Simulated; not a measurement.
# ²³Na NMR of the central transition in Na3ZnPCO7

Cell: a computed structure from the Materials Project (it need not be an observed phase), taken as it stands.

Space group P2_1 (No. 4); a = 5.3119, b = 6.6023, c = 8.9947 Å, β = 90.95°.

```csv
site,Wyckoff,site symmetry,x,y,z
Na1,2a,1,0.0069,0.5117,0.0021
Na2,2a,1,0.4455,0.8087,0.1686
Na3,2a,1,0.4961,0.5090,0.4883
Zn,2a,1,0.0170,0.2598,0.2991
P,2a,1,0.9802,0.7601,0.3460
C,2a,1,0.4916,0.2594,0.1512
O13,2a,1,0.3269,0.2561,0.0421
O14,2a,1,0.7328,0.2576,0.1196
O15,2a,1,0.0680,0.9476,0.2532
O16,2a,1,0.0601,0.5717,0.2528
O17,2a,1,0.4208,0.2605,0.2877
O18,2a,1,0.6950,0.7671,0.3704
O19,2a,1,0.1294,0.7561,0.4980
```

One atom of each set is listed.

Method: Kohn–Sham DFT, r2SCAN, plane waves and PAW, scalar-relativistic, 500 eV cutoff, Γ-centred 4×3×3 k-points, Fermi–Dirac smearing 0.02 eV.

²³Na has I = 3/2 and Q = 104.0 mb (Pyykkö 2018); at 23.5 T its Larmor frequency is ν₀ = 264.8 MHz. Only the quadrupole interaction is simulated: positions count from each site's isotropic chemical shift, and J coupling is left out, as are shift anisotropy and dipolar coupling, which fast spinning averages.

(1) What does the ²³Na spectrum (fast magic-angle spinning) show for each site?

Answers

(1) 

```csv
site,first shell,C_Q (MHz),η,P_Q (MHz),δ_QIS (ppm),breadth (kHz)
Na1,6 O at 2.30–2.47 Å,-3.04,0.50,3.17,-3.58,2.20
Na2,3 O at 2.25–2.34 Å; also 4 O at 2.70–3.22 Å,5.41,0.40,5.55,-11.0,6.73
Na3,6 O at 2.28–2.64 Å,-4.47,0.64,4.77,-8.11,4.96
```

δ_QIS = −(ν_Q²/30ν₀²)[I(I+1) − 3/4](1 + η²/3) × 10⁶ ppm with ν_Q = 3|C_Q|/[2I(2I−1)]; it falls as 1/B₀² in ppm, and the breadth as 1/B₀ in kHz.

At Na2 V_zz stands upright on the plane through its three neighbours (within 6°).

At this cell the principal stresses reach 6 GPa in size with r2SCAN, which can matter for small gradients. The largest force is 1.0 eV/Å, so the atoms aren't at the calculated equilibrium and relaxing them would move these values.

Run time: the run behind this (26 atoms in its input) needed 2.4 min on one thread of Arm Neoverse V2. The command was `dft run input.yaml --threads 1 --pin off --max-ram 2560MiB --backend cpu --events-out ev --progress --plain --runs-dir out`. The host was shared with other jobs. The program was a development build.
